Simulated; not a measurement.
Se:
```yaml
crystal:
  lattice:
    - [3.70558, 0.00000, 0.00000]
    - [-1.85279, 3.20913, 0.00000]
    - [0.00000, 0.00000, 33.00000]
  atoms:
    - { symbol: Se, position: [0.66667, 0.33333, 0.45260] }
    - { symbol: Se, position: [0.00000, 0.00000, 0.50000] }
    - { symbol: Se, position: [0.33333, 0.66667, 0.54740] }
```
The layer is periodic in x and y and isolated along z.

Relaxed with r²SCAN+D4. Independent particles, no excitons; A = (ω/c) L ε₂ for a thin sheet at normal incidence, 0.1 eV broadening. This is the weak-absorption limit: where A reaches tens of percent, it overstates the share of light that a free-standing sheet absorbs.

### Question
Tabulate the absorbance from r²SCAN+D4 (plane waves, PAW).

### Answer


| E (eV) | A xx (%) |
|---|---|
| 0.2 | 0.0 |
| 0.4 | 0.0 |
| 0.6 | 0.0 |
| 0.8 | 0.0 |
| 1.0 | 0.1 |
| 1.2 | 6.2 |
| 1.4 | 10.2 |
| 1.6 | 21.4 |
| 1.8 | 41.5 |
| 2.0 | 28.5 |
| 2.2 | 25.5 |
| 2.4 | 25.3 |
| 2.6 | 28.3 |
| 2.8 | 46.2 |
| 3.0 | 27.2 |
| 3.2 | 21.8 |
| 3.4 | 19.7 |
| 3.6 | 15.6 |
| 3.8 | 13.6 |
| 4.0 | 13.5 |
| 4.2 | 12.5 |
| 4.4 | 14.3 |
| 4.6 | 8.0 |
| 4.8 | 4.7 |
| 5.0 | 4.6 |
| 5.2 | 1.1 |
| 5.4 | 0.2 |
| 5.6 | 0.2 |
| 5.8 | 0.2 |
| 6.0 | 0.3 |
| 6.2 | 0.5 |
| 6.4 | 0.9 |
| 6.6 | 1.9 |
| 6.8 | 4.9 |
| 7.0 | 4.5 |
| 7.2 | 3.6 |
| 7.4 | 3.8 |
| 7.6 | 2.9 |
| 7.8 | 3.9 |
| 8.0 | 3.2 |

Space group P-3m1 (α-tellurene (1T)-type). The layer was typed in or built on a layer type; whether it exists free-standing was not checked. Symmetry was held in the r²SCAN+D4 relaxation; whether a distortion lowers the energy is not shown.

Potentials: the later of the program's two PAW sets.
